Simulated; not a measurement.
SiO₂:
```
CELL_PARAMETERS angstrom
      0.00000     3.68910     3.68910
      3.68910     0.00000     3.68910
      3.68910     3.68910     0.00000
ATOMIC_POSITIONS crystal
  Si 0.75000 0.75000 0.75000
  Si 0.50000 0.50000 0.50000
  O  0.62500 0.62500 0.12500
  O  0.62500 0.12500 0.62500
  O  0.62500 0.62500 0.62500
  O  0.12500 0.62500 0.62500
```

Relaxed with LDA.

### Question
Which orbitals make up the states near the band edges in LDA (plane waves, PAW)?

### Answer
Top 1 eV of the valence band: O 2p 97 %. Bottom 1 eV of the conduction band: Si 3s 29 %, Si 3p 19 %, O 2s 15 %, outside the projected shells 33 %. Projections are on Löwdin-orthogonalised atomic valence shells; empty p or d shells of many metals are not among them.

### Question
Tabulate the density of states.

### Answer
States/eV per cell of 6 atoms, in 0.25 eV bins, energy from the valence-band maximum.

| E (eV) | total | O 2p | Si 3p | O 2s |
|---|---|---|---|---|
| -7.85 | 0.17 | 0.12 | 0.01 | 0.01 |
| -7.60 | 0.79 | 0.56 | 0.08 | 0.03 |
| -7.35 | 1.21 | 0.88 | 0.13 | 0.05 |
| -7.10 | 1.49 | 1.09 | 0.17 | 0.06 |
| -6.85 | 1.70 | 1.26 | 0.22 | 0.06 |
| -6.60 | 1.49 | 1.12 | 0.21 | 0.04 |
| -6.35 | 0.90 | 0.68 | 0.15 | 0.01 |
| -6.10 | 0.68 | 0.52 | 0.15 | 0.00 |
| -5.85 | 6.34 | 4.94 | 1.33 | 0.00 |
| -5.60 | 9.26 | 7.35 | 1.80 | 0.00 |
| -5.35 | 0.00 | 0.00 | 0.00 | 0.00 |
| -5.10 | 0.00 | 0.00 | 0.00 | 0.00 |
| -4.85 | 0.00 | 0.00 | 0.00 | 0.00 |
| -4.60 | 0.00 | 0.00 | 0.00 | 0.00 |
| -4.35 | 0.00 | 0.00 | 0.00 | 0.00 |
| -4.10 | 0.00 | 0.00 | 0.00 | 0.00 |
| -3.85 | 0.00 | 0.00 | 0.00 | 0.00 |
| -3.60 | 0.00 | 0.00 | 0.00 | 0.00 |
| -3.35 | 0.00 | 0.00 | 0.00 | 0.00 |
| -3.10 | 5.15 | 4.20 | 0.64 | 0.21 |
| -2.85 | 5.92 | 5.20 | 0.44 | 0.15 |
| -2.60 | 9.07 | 8.37 | 0.37 | 0.12 |
| -2.35 | 4.83 | 4.38 | 0.26 | 0.09 |
| -2.10 | 8.52 | 7.85 | 0.40 | 0.11 |
| -1.85 | 4.57 | 4.26 | 0.17 | 0.05 |
| -1.60 | 1.95 | 1.85 | 0.05 | 0.01 |
| -1.35 | 2.86 | 2.71 | 0.08 | 0.02 |
| -1.10 | 4.40 | 4.21 | 0.10 | 0.02 |
| -0.85 | 4.71 | 4.51 | 0.11 | 0.03 |
| -0.60 | 4.44 | 4.29 | 0.09 | 0.02 |
| -0.35 | 4.21 | 4.12 | 0.04 | 0.01 |
| -0.10 | 3.36 | 3.33 | 0.01 | 0.00 |
| 0.15 | 0.00 | 0.00 | 0.00 | 0.00 |
| 0.40 | 0.00 | 0.00 | 0.00 | 0.00 |
| 0.65 | 0.00 | 0.00 | 0.00 | 0.00 |
| 0.90 | 0.00 | 0.00 | 0.00 | 0.00 |
| 1.15 | 0.00 | 0.00 | 0.00 | 0.00 |
| 1.40 | 0.00 | 0.00 | 0.00 | 0.00 |
| 1.65 | 0.00 | 0.00 | 0.00 | 0.00 |
| 1.90 | 0.00 | 0.00 | 0.00 | 0.00 |
| 2.15 | 0.00 | 0.00 | 0.00 | 0.00 |
| 2.40 | 0.00 | 0.00 | 0.00 | 0.00 |
| 2.65 | 0.00 | 0.00 | 0.00 | 0.00 |
| 2.90 | 0.00 | 0.00 | 0.00 | 0.00 |
| 3.15 | 0.00 | 0.00 | 0.00 | 0.00 |
| 3.40 | 0.00 | 0.00 | 0.00 | 0.00 |
| 3.65 | 0.00 | 0.00 | 0.00 | 0.00 |
| 3.90 | 0.00 | 0.00 | 0.00 | 0.00 |
| 4.15 | 0.00 | 0.00 | 0.00 | 0.00 |
| 4.40 | 0.00 | 0.00 | 0.00 | 0.00 |
| 4.65 | 0.00 | 0.00 | 0.00 | 0.00 |
| 4.90 | 0.00 | 0.00 | 0.00 | 0.00 |
| 5.15 | 0.00 | 0.00 | 0.00 | 0.00 |
| 5.40 | 0.06 | 0.00 | 0.00 | 0.01 |
| 5.65 | 0.19 | 0.00 | 0.02 | 0.03 |
| 5.90 | 0.28 | 0.01 | 0.05 | 0.04 |
| 6.15 | 0.37 | 0.01 | 0.09 | 0.06 |
| 6.40 | 0.46 | 0.02 | 0.13 | 0.07 |
| 6.65 | 0.55 | 0.03 | 0.17 | 0.08 |
| 6.90 | 0.64 | 0.04 | 0.21 | 0.09 |
| 7.15 | 0.75 | 0.04 | 0.26 | 0.11 |
| 7.40 | 0.90 | 0.06 | 0.33 | 0.13 |
| 7.65 | 1.07 | 0.07 | 0.40 | 0.15 |
| 7.90 | 1.24 | 0.09 | 0.50 | 0.16 |
| 8.15 | 1.58 | 0.13 | 0.71 | 0.17 |
| 8.40 | 2.86 | 0.17 | 1.20 | 0.24 |
| 8.65 | 6.94 | 0.35 | 3.01 | 0.54 |
| 8.90 | 2.67 | 0.15 | 1.08 | 0.38 |
| 9.15 | 2.70 | 0.16 | 1.01 | 0.39 |
| 9.40 | 1.59 | 0.11 | 0.60 | 0.22 |
| 9.65 | 1.96 | 0.15 | 0.81 | 0.24 |
| 9.90 | 5.03 | 0.43 | 2.44 | 0.66 |
| 10.15 | 3.50 | 0.31 | 1.74 | 0.41 |

Space group Fd-3m. This is a known high-temperature phase of the composition, computed here at zero pressure and temperature. The cell was relaxed with LDA under the symmetry of its start. At this level the phase is dynamically unstable (imaginary phonons).

Potentials: the later of the program's two PAW sets.
